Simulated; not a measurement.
For a tunnel junction or a leaky gate film, the slowest evanescent state at the electrodes' Fermi level sets the resistance.

monoclinic HfO2 serves as the reference. The Fermi level is put at mid-gap. Of the planes computed for each crystal, the one with the slowest decay is listed. Wanted: the thickness for 4 decades of attenuation, and how many decades a 2.0 nm film gains over the reference.

Where the numbers come from: plane, in the cell as filed, gap, decay constant k, slowest state: r²SCAN, complex band structure, on cells taken as filed or relaxed beforehand.

Not checked to be the ambient phase: Na2CrO4 (Cmcm, oS28); In2Ge2O7 (C2/m, mS22). No claim is made that these are known or stable phases: Al2O3 (Pbcn, oP20). Run without spin polarisation: Na2CrO4 (Cmcm, oS28). Cells under pressure at the level used (negative: too large): Al2O3 (Pbcn, oP20) −7 GPa, monoclinic HfO2 4 GPa. Spin–orbit coupling is left out unless named; it moves the gap of monoclinic HfO2 by under 0.05 eV; no shift is given for In2Ge2O7 (C2/m, mS22).

Definitions used: decades per nm = 2k × 10 Å/ln 10 = 8.686 k; thickness = 4/(decades per nm); extra decades of a 2.0 nm film = 2.0 × (row − reference).

```
crystal                     plane, in the cell as filed  gap on the mesh (eV)  k at mid-gap (1/Å)  planes computed  slowest state  decades per nm  thickness (nm)  decades beyond the reference
--------------------------  ---------------------------  --------------------  ------------------  ---------------  -------------  --------------  --------------  ----------------------------
Al2O3 (Pbcn, oP20)                                (110)                  6.20               0.377                1           at Γ               …               …                             …
Na2CrO4 (Cmcm, oS28)                              (010)                  3.05               0.627                1           at Γ               …               …                             …
In2Ge2O7 (C2/m, mS22)                             (100)                  2.70               0.228                1           at Γ               …               …                             …
monoclinic HfO2, reference                        (100)                  4.64               0.364                3           at Γ           3.162            1.27                           0.0
```

Question: Some entries are withheld; supply them.

Answer: 
- Na2CrO4 (Cmcm, oS28): decades per nm: 8.686 × 0.627 = 5.446; thickness: 4/5.446 = 0.73 nm; decades beyond the reference: 2.0 × (5.446 − 3.162) = 4.6.
- Al2O3 (Pbcn, oP20): decades per nm: 8.686 × 0.377 = 3.275; thickness: 4/3.275 = 1.22 nm; decades beyond the reference: 2.0 × (3.275 − 3.162) = 0.2.
- In2Ge2O7 (C2/m, mS22): decades per nm: 8.686 × 0.228 = 1.980; thickness: 4/1.980 = 2.02 nm; decades beyond the reference: 2.0 × (1.980 − 3.162) = −2.4.

Ranking by decades per nm, highest first: Na2CrO4 (Cmcm, oS28) (5.446 ± 0.33), Al2O3 (Pbcn, oP20) (3.275 ± 0.20) ≈ monoclinic HfO2 (3.162 ± 0.19), In2Ge2O7 (C2/m, mS22) (1.980 ± 0.12). The ± follows from allowances picked for this note (decay constant k 6 %), carried to first order and added in quadrature; ≈ joins neighbours closer than their two ± added in quadrature. On this figure 1 of 3 candidates do clearly better than the reference.

The gaps are the functional's own, as a rule smaller than measured ones, and k shrinks with them; planes not computed could decay more slowly; interface matching and symmetry filtering by the electrodes are not included. Where several phases of a formula are at hand, those over 0.1 eV/atom above the lowest were not drawn (by r²SCAN where it compared them, else by the largest value; a layered or molecular lowest phase counts only with a dispersion term); other phases could lie lower still. Crystals of Pb, Bi, Tl or Hg, those whose gap spin–orbit coupling moves by over 0.3 eV, and those of Te, I or Sb with no such test at hand were not drawn. The rows are a sample and no shortlist: familiar crystals first, some related and some not, whatever their agreement with measurement; tables with many equal figures were not kept. Limits of the draw: gap over 1 eV, no layered crystals, primitive or conventional cells alone; no unfamiliar magnets, and cubic perovskites only if shown or known to be stable. As a rule kept out of such tables: 4f compounds, open-shell compounds run without a Hubbard term, cells found unstable in the tests at hand, cells close to a higher symmetry, and runs set to a pressure or over 12 % in volume from the crystal's fullest run.
